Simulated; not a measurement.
TaSi₂:
```cif
data_Si6Ta3
_chemical_formula_sum 'Ta3 Si6'
_space_group_name_H-M_alt 'P6422'
_space_group_IT_number 181
_space_group_name_Hall 'P 64 2 (0 0 2)'
_cell_length_a 4.80744
_cell_length_b 4.80744
_cell_length_c 6.59564
_cell_angle_alpha 90.000
_cell_angle_beta 90.000
_cell_angle_gamma 120.000
loop_
_atom_site_label
_atom_site_type_symbol
_atom_site_symmetry_multiplicity
_atom_site_Wyckoff_symbol
_atom_site_fract_x
_atom_site_fract_y
_atom_site_fract_z
_atom_site_occupancy
Ta1 Ta 3 c 0.50000 0.00000 0.00000 1
Si1 Si 6 i 0.15876 0.31751 0.00000 1
```

Relaxed with PBE.

### Question
Which orbitals make up the states near the Fermi level in plane-wave PAW PBE?

### Answer
Within 0.5 eV of the Fermi level: Ta 5d 68 %, Si 3p 23 %. Projections are on Löwdin-orthogonalised atomic valence shells; empty p or d shells of many metals are not among them.

### Question
Tabulate the density of states.

### Answer
States/eV per cell of 9 atoms, in 0.25 eV bins, energy from the Fermi level.

```
E (eV)  total  Ta 5d  Si 3p  Si 3s
------  -----  -----  -----  -----
-7.85    2.61   0.53   0.76   1.15
-7.60    2.73   0.57   0.75   1.22
-7.35    1.62   0.31   0.49   0.69
-7.10    3.24   0.64   0.95   1.41
-6.85    2.37   0.49   0.71   1.01
-6.60    1.59   0.35   0.53   0.59
-6.35    1.50   0.32   0.67   0.37
-6.10    1.77   0.38   0.92   0.31
-5.85    2.62   0.55   1.54   0.28
-5.60    4.77   1.13   2.81   0.50
-5.35    2.97   0.68   1.73   0.34
-5.10    3.77   0.91   2.21   0.42
-4.85    2.79   0.70   1.53   0.34
-4.60    3.60   0.98   1.98   0.36
-4.35    3.99   1.17   2.10   0.39
-4.10    2.86   0.86   1.43   0.32
-3.85    3.12   0.97   1.55   0.37
-3.60    3.67   1.13   1.86   0.46
-3.35    4.15   1.37   2.05   0.49
-3.10    4.56   1.69   2.19   0.41
-2.85    6.33   2.56   3.00   0.43
-2.60    8.37   3.63   4.06   0.35
-2.35   10.16   4.77   4.71   0.30
-2.10   12.03   6.31   5.02   0.27
-1.85    6.33   3.24   2.61   0.21
-1.60    5.08   2.79   1.84   0.23
-1.35    3.73   2.29   1.14   0.16
-1.10    3.00   1.93   0.84   0.12
-0.85    2.02   1.32   0.54   0.08
-0.60    1.79   1.19   0.46   0.07
-0.35    1.78   1.20   0.43   0.07
-0.10    3.30   2.23   0.82   0.09
0.15     3.25   2.22   0.70   0.13
0.40     1.87   1.30   0.37   0.08
0.65     2.10   1.47   0.38   0.10
0.90     2.28   1.53   0.39   0.17
1.15     3.36   1.65   0.91   0.53
1.40     3.13   1.29   0.94   0.62
1.65     3.13   1.28   1.00   0.48
1.90     5.31   2.23   1.73   0.70
2.15     5.46   2.60   1.52   0.64
2.40     6.01   2.76   1.65   0.62
2.65     7.35   3.21   1.89   0.91
2.90     6.23   2.55   1.60   0.74
3.15     6.16   2.33   1.65   0.66
3.40     6.11   2.59   1.46   0.64
3.65     7.42   3.25   1.90   0.82
3.90     7.76   3.52   1.79   0.95
4.15     7.72   3.30   1.81   0.99
4.40     6.04   2.35   1.74   0.74
4.65     6.02   2.23   1.85   0.67
```

Space group P6_422. The first step of the workflow began from a Materials Project structure, measured or hypothetical; the Crystallography Open Database files this formula in space group No. 181, but the cells were not matched. Its standing as an ambient phase is unchecked. The PBE relaxation kept the symmetry of its start; its stability against distortions is not shown here. The run is not spin-polarised. Scalar-relativistic: spin–orbit coupling is off unless named, which matters more the heavier the elements.

Potentials: the earlier of the program's two PAW sets.
